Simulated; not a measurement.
GaCl$_{3}$:
```yaml
crystal:
  lattice:
    - [-6.52593, 0.00000, 0.00000]
    - [-3.26178, -1.96469, -5.55253]
    - [-3.26255, -5.80244, 0.00000]
  atoms:
    - { symbol: Ga, position: [0.33714, 0.09188, 0.23361] }
    - { symbol: Ga, position: [0.66286, 0.90812, 0.76639] }
    - { symbol: Cl, position: [0.74662, 0.99987, 0.00021] }
    - { symbol: Cl, position: [0.25338, 0.00013, 0.99979] }
    - { symbol: Cl, position: [0.70226, 0.17875, 0.41713] }
    - { symbol: Cl, position: [0.29774, 0.82125, 0.58287] }
    - { symbol: Cl, position: [0.82473, 0.54027, 0.81000] }
    - { symbol: Cl, position: [0.17527, 0.45973, 0.19000] }
```

Relaxed with LDA.

### Question
Give charges and volumes of the independent atoms from Bader basins, plane-wave PAW LDA.

### Answer


```csv
atom,Bader charge (e),Bader volume (Å³)
Ga1,+1.47,11.3
Cl3,-0.48,27.1
Cl5,-0.51,31.9
Cl7,-0.48,33.0
```

Space group P-1 as computed, very nearly C2/m. The workflow started from a Materials Project entry (that database holds measured and hypothetical structures alike); the Crystallography Open Database files this formula in space group No. 12, but the cells were not matched. Whether it is the stable phase at ambient conditions was not checked. Symmetry was held in the LDA relaxation; whether a distortion lowers the energy is not shown. A crystal of weakly bound molecules computed without a dispersion correction: the cell and the soft elastic constants depend strongly on that.

Potentials: the later of the program's two PAW sets.
